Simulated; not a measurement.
Method: PBEsol, scalar-relativistic; no spin polarisation; PAW, 600 eV, Γ-centred 8×8×8 mesh, 0.05 eV Gaussian smearing; PAW files: the program's generated set soft_2.

The calculation on XIn3, where X is one element, gave:

* Space group: Fm-3m (No. 225)
* Conventional cell: a = 7.902 Å, b = 7.902 Å, c = 7.902 Å, α = 90.00°, β = 90.00°, γ = 90.00°
* Volume: 30.84 Å³/atom
* Band gap: zero (metallic)
* Density of states at the Fermi level: 0.55 states/(eV·atom)
* Formation energy from the elements (0 K, uncorrected): -0.21 eV/atom
* Bulk modulus (Birch–Murnaghan): 34 GPa

Sites: X on 4a, In on 4b, In on 8c.

Problem. Which element is X?
A. Ra
B. Ac
C. Th
D. Fr

Solution. A. X is Ra, so the compound is RaIn3.

The structure was built from a prototype; whether the compound forms in it isn't claimed.

For elements this heavy, spin–orbit coupling would shift levels and gaps; it isn't included here.

Cost: 5 of the runs behind this (PBEsol single point; inputs of 4 atoms) took 4.2 to 19 s of wall time each (median 4.8 s), on 4 threads (processor not recorded). The program was a development build.
